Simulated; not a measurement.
SnGeO3 in space group P4mm (No. 99; Ge on 1b, Sn on 1a, O on 1b, O on 2c) at seven volumes, DFT-PBEsol with PAW potentials, shape and atoms relaxed at each. One row is withheld.

| V (Å³/atom) | P (GPa) |
|---|---|
| 11.206 | ? |
| 11.576 | 6.07 |
| 11.945 | 2.76 |
| 12.314 | 0.00 |
| 12.684 | -2.32 |
| 13.053 | -4.16 |
| 13.423 | -5.63 |

Task: Fit the shown pressures and predict the withheld one.

Result: Third-order Birch–Murnaghan: P = (3/2)B₀(x^(7/2) − x^(5/2))[1 + (3/4)(B′ − 4)(x − 1)] with x = (V₀/V)^(2/3). Least squares on the six rows gives V₀ = 12.311 Å³/atom, B₀ = 83.28 GPa, B′ = 5.60. At V = 11.206, x = 1.0647 and P = 10.19 GPa. The run itself gave 9.97 GPa.

A made-up cell: these elements were put on the sites of a structure type; neither database checked (COD, Materials Project) lists it. Whether it is the stable phase at ambient conditions was not checked. Symmetry was held in the PBEsol relaxation; its stability against distortions is not shown here. Scalar-relativistic: spin–orbit coupling is off unless named, which matters more the heavier the elements.

Potentials: the earlier of the program's two PAW sets. The files were generated under PBE; for other functionals the program regenerates the frozen cores, and for LDA and PBEsol the local potential too.
